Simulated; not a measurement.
In LDA (plane waves, PAW), Li in the 9R (Sm type) structure (R-3m) relaxes to a = 2.994 Å, c = 21.973 Å. Li on 6c has 12 nearest neighbours from 2.99 Å (anticuboctahedral); Li on 3a has 12 nearest neighbours from 2.99 Å (cuboctahedral).

Electronic character: metallic (no gap).

An equation-of-state fit gives a bulk modulus of 15.0 GPa. The highest mode at Γ lies at 290 cm⁻¹.

The first step of the workflow began from a Materials Project structure, measured or hypothetical; the Crystallography Open Database files this formula in space group No. 166, but the cells were not matched. It is not the phase usual at ambient conditions (space group No. 229). The cell was relaxed with LDA under the symmetry of its start; its stability against distortions is not shown here. As this level gives no gap, phonon frequencies hold no LO–TO term and depend on the k-mesh and smearing (Fermi–Dirac, 0.1 eV here). Axis ratios of metals converge slowly with the k-mesh, so a and c are less sure than the volume.

Potentials: the earlier of the program's two PAW sets. The files were generated under PBE; for other functionals the program regenerates the frozen cores, and for LDA and PBEsol the local potential too.
